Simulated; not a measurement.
TiPbO₃ (cubic perovskite)

```
TiPbO3
1.0
    3.91924     0.00000     0.00000
    0.00000     3.91924     0.00000
    0.00000     0.00000     3.91924
Pb Ti O
1 1 3
Direct
  0.00000   0.00000   0.00000
  0.50000   0.50000   0.50000
  0.00000   0.50000   0.50000
  0.50000   0.50000   0.00000
  0.50000   0.00000   0.50000
```

Two coordinates are scanned: the volume, and the ratio of the stretch along z (the conventional c axis) to the stretch across it. Atoms keep their fractional coordinates.

Calculation: PBEsol (plane waves to 420 eV, PAW, scalar-relativistic). k mesh 9×9×9 (Γ-centred), Fermi-Dirac smearing 0.05 eV. Stress and pressure are positive under compression. Spin-orbit coupling is left out, though Pb is heavy. This is a high-temperature form of TiPbO3. TiPbO3 is run without spin polarisation. TiPbO3 was relaxed with its symmetry unable to fall.

At one point of the scan the stress tensor (GPa) is:

```
   -6.8      0.0      0.0
    0.0     -6.8      0.0
    0.0      0.0     -6.8
```

Task: Which point is it?
(A) V/V₀ = 1.013, (c/a)/(c/a)₀ = 0.987
(B) V/V₀ = 1.027, (c/a)/(c/a)₀ = 0.973
(C) V/V₀ = 1.040, (c/a)/(c/a)₀ = 0.960
(D) V/V₀ = 1.040, (c/a)/(c/a)₀ = 1.000

Result: D, V/V₀ = 1.040, (c/a)/(c/a)₀ = 1.000

(Under strain, the slope of the energy per volume gives the stress and its curvature an elastic modulus.)
